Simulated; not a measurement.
InTe (rock salt, Fm-3m) under volume change, PBE in a plane-wave PAW code, scaled uniformly.

| V (Å³/atom) | E − E(relaxed) (meV/atom) | P (GPa) |
|---|---|---|
| 28.256 | 38.0 | 4.77 |
| 29.188 | ? | ? |
| 30.119 | ? | ? |
| 31.051 | 0.0 | 0.00 |
| 31.982 | 3.3 | -1.09 |
| 32.914 | 12.3 | -2.00 |
| 33.845 | 26.3 | -2.76 |

Q: Some entries are withheld; supply them.

A: 
- 30.119, E − E(relaxed) (meV/atom): 3.7
- 30.119, P (GPa): 1.31
- 29.188, E − E(relaxed) (meV/atom): 15.8
- 29.188, P (GPa): 2.90

Q: What does a third-order Birch–Murnaghan fit give for V₀, B₀ and B′?

A: V₀ = 31.05 Å³/atom, B₀ = 39.9 GPa, B′ = 5.0.

The workflow started from an entry of the Crystallography Open Database (COD). Its standing as an ambient phase is unchecked. Symmetry was held in the PBE relaxation; whether a distortion lowers the energy is not shown. Scalar-relativistic: spin–orbit coupling is off unless named, which matters more the heavier the elements.

Potentials: the later of the program's two PAW sets.
